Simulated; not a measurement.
Given:

hypothetical SiC (space group P6_422)

```
SiC
1.0
    3.06571     0.00000     0.00000
   -1.53286     2.65499     0.00000
    0.00000     0.00000     7.03102
Si C
3 3
Direct
  0.00000   0.50000   0.33333
  0.50000   0.50000   0.66667
  0.50000   0.00000   0.00000
  0.00000   0.50000   0.83333
  0.50000   0.50000   0.16667
  0.50000   0.00000   0.50000
```

This relaxed cell (volume V₀) is scaled evenly in all directions, its shape held. Symmetry pins the atoms to their sites.

Method: PBEsol (plane waves to 420 eV, PAW, scalar-relativistic). k mesh 12×12×5 (Γ-centred), Fermi-Dirac smearing 0.05 eV. E stands for the smeared free energy. Compression counts positive. With the shape held, the modulus is that of even scaling; a crystal free to change shape is softer. SiC was placed on the given prototype; in this space group it isn't among the measured cells at hand, so it is a hypothetical phase, unless it forms under other conditions; the measured ambient cells at hand have space group No. 186 or 216. SiC was relaxed with its symmetry unable to fall. The relaxation of SiC began in P3_121 and ended in this group. The zero of ΔE is the relaxed starting cell.

The scan covers V/V₀ from 0.900 to 1.100 in 9 points.

**Question.** What is the fitted pressure derivative B₀′?

**Answer.** 4.0.

**Question.** What bulk modulus at fixed cell shape B₀ follows from a third-order Birch-Murnaghan fit?

**Answer.** 235 GPa.

(A scan under strain: stresses follow from slopes of the energy per volume, elastic moduli from its curvatures.)
